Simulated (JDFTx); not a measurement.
AlAu2(101) slab cut from bulk AlAu2 (space group I4/mmm, indices of the conventional cell, lattice of the Materials Project entry mp-1018179, not re-optimised): 7 atoms in 7 planes, a 1x1 cell of 15.73 Å² (|a| = 3.343, |b| = 4.994 Å), 6.2 Å between the outermost planes, Al outermost, slab composition Al3Au4, cell height 22.3 Å, 8×8×1 k mesh, Fermi smearing 0.01 Ha, no spin polarisation. Whether this polymorph is the ambient one wasn't checked.

All numbers are PBE, GBRV ultrasoft potentials, plane waves to 20/100 Ha results from a modified build of JDFTx, not measurements. Vacuum. The outer atoms relax from bulk positions, keeping the cell's symmetry; the lattice is not PBE's own optimum in this code, and that strain can shift the moves by a few hundredths of an ångström. Input:

```
lattice \
  6.3174111264 -3.1587055632 0.0000000000 \
  0.0000000000 8.8929281213 0.0000000000 \
  0.0000000000 0.0000000000 42.1408925792
coords-type Lattice
ion Al 0.5636855820 0.1273711640 -0.1401363700 1
ion Al 0.6898476290 0.3796952580 0.0000000000 0
ion Al 0.8160096760 0.6320193520 0.1401363700 1
ion Au 0.2633212630 0.5266425250 -0.0919672950 0
ion Au 0.9902119490 0.9804238970 -0.0481690740 0
ion Au 0.3894833100 0.7789666190 0.0481690740 0
ion Au 0.1163739960 0.2327479920 0.0919672950 0
ion-species pseudo/al_pbe_v1.upf
ion-species pseudo/au_pbe_v1.upf
elec-cutoff 20 100
elec-ex-corr gga-PBE
coulomb-interaction Slab 001
coulomb-truncation-embed 0 0 0
kpoint-folding 8 8 1
elec-smearing Fermi 0.01
lcao-params 10
elec-n-bands 39
electronic-scf nIterations 100 energyDiffThreshold 1e-07
ionic-minimize nIterations 10 energyDiffThreshold 1e-5 knormThreshold 4e-4
dump-name vac.$VAR
dump End State Ecomponents EigStats BandEigs Forces ElecDensity IonicPositions Fillings Kpoints Dtot
```

Question: How far do the free atoms of the upper face move along the normal, and how much energy is released?

Answer: Al (atom 3) -0.13 Å (positive: outward). The free energy falls by 0.075 eV per cell, 38 mJ/m².
